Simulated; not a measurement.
TiPbO₃ (cubic perovskite, Pm-3m) at seven volumes, PBE (plane waves, PAW), scaled uniformly. One row is withheld.

```csv
V (Å³/atom),P (GPa)
11.357,20.14
11.732,12.30
12.106,5.65
12.481,0.00
12.855,-4.79
13.230,?
13.604,-12.29
```

**Question.** Fit the shown pressures and predict the withheld one.

**Answer.** P = (3/2)B₀(x^(7/2) − x^(5/2))[1 + (3/4)(B′ − 4)(x − 1)] with x = (V₀/V)^(2/3). Least squares on the six rows gives V₀ = 12.481 Å³/atom, B₀ = 173 GPa, B′ = 4.46. At V = 13.230, x = 0.9619 and P = -8.86 GPa. The run itself gave -8.85 GPa.

This is a known high-temperature phase of the composition, computed here at zero pressure and temperature. Symmetry was held in the PBE relaxation; whether a distortion lowers the energy is not shown. No spin polarisation was allowed. The program gave a warning on the electronic state, which may not be the lowest. Scalar-relativistic: spin–orbit coupling is off unless named, which matters more the heavier the elements.

Potentials: the later of the program's two PAW sets.
